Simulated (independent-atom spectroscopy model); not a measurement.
# Ion backscattering of LaGdAl₄

Material: LaGdAl₄, density 5.204 g/cm³ (from a DFT-relaxed cell). Simulated ion backscattering from a thin film (Rutherford cross sections with L'Ecuyer screening, mean atomic weights, no energy loss or resonances); ideal resolution, and atoms about as light as the ion give no peak.

Conditions: 2 MeV ⁴He ions, scattering angle 150°.

```
energy (keV)  assignment  relative intensity  kinematic factor  cross section (b/sr)
        1145          Al                16.1            0.5724                 0.242
        1796          La                79.4            0.8980                  4.78
        1819          Gd               100.0            0.9094                  6.01
```
